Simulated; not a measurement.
An input:

Input:
```yaml
crystal:
  lattice:
    - [-2.2024102613, 2.2024102613, 4.8423599828]
    - [2.2024102613, -2.2024102613, 4.8423599828]
    - [2.2024102613, 2.2024102613, -4.8423599828]
  atoms:
    - { symbol: La, position: [0.5720928566, 0.5720928566, 0.0] }
    - { symbol: Ni, position: [0.2340302111, 0.2340302111, 0.0] }
    - { symbol: Ge, position: [0.8297085918, 0.3297085918, 0.5] }
    - { symbol: Ge, position: [0.3297085918, 0.8297085918, 0.5] }
    - { symbol: Ge, position: [0.9912697488, 0.9912697488, 0.0] }
kpoints:
  mp_grid: { grid: [13, 13, 13] }
hamiltonian:
  xc: r2scan
  pseudopotentials: { kind: paw }
scf:
  occupations: { method: gaussian, width: 0.05 }
relax:
  f_tol: 0.01
  max_steps: 60
  cell: { stress_tol: 0.015 }
output: { eigenvalues: true }
```

Task: How many symmetry operations and irreducible k-points will the run report?

Result: 8 operations, 196 of 2197 k-points.

Task: With a cutoff of 500 eV, how many plane waves at Γ?

Result: 2381.

It took around 20 core-minutes (rough) on shared server cores.

Space group I4mm. The first step of the workflow began from a Materials Project structure, measured or hypothetical; the Crystallography Open Database copy checked does not list it. Whether it is the stable phase at ambient conditions was not checked. Symmetry was held in the r²SCAN relaxation; its stability against distortions is not shown here. No spin polarisation was allowed. Spin–orbit coupling is left out wherever it is not named.

Potentials: the later of the program's two PAW sets.

The program is a plane-wave DFT code.
